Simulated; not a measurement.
MoGeN$_{4}$Si:
```xyz
7
Lattice="2.9638 0.0000 0.0000 -1.4819 2.5668 0.0000 0.0000 0.0000 41.0000" Properties=species:S:1:pos:R:3 pbc="T T F"
N      1.4819     0.8556    16.8910
Si     0.0000     0.0000    17.3778
N      0.0000     0.0000    19.1289
Mo     0.0000     1.7112    20.3596
N      0.0000     0.0000    21.5860
Ge     0.0000     0.0000    23.4580
N      1.4819     0.8556    24.1090
```
The layer is periodic in x and y and isolated along z.

Relaxed with PBE. Special points in fractions of this cell's reciprocal vectors: Γ (0.000, 0.000, 0.000); M (0.500, 0.000, 0.000); K (0.333, 0.333, 0.000).

List the band energies nearest the valence-band maximum at these points for plane-wave PAW PBE.

In eV from the valence-band maximum; about four levels below and three above (degenerate sets whole), none deeper than 8.9 eV; points with the same levels are listed once.

```
k                    below           above
-  -----------------------  --------------
Γ   -2.56 -2.56 -2.11 0.00  2.46 2.71 2.71
M  -2.79 -2.12 -1.94 -1.02  2.33 2.72 2.77
K  -2.90 -2.58 -2.27 -0.49  1.33 3.48 4.35
```

Space group P3m1 (Janus MA2Z4-type). The layer was typed in or built on a layer type; whether it exists free-standing was not checked. The PBE relaxation kept the symmetry of its start; its stability against distortions is not shown here. The run is not spin-polarised. Spin–orbit coupling is left out wherever it is not named.

Potentials: the later of the program's two PAW sets.
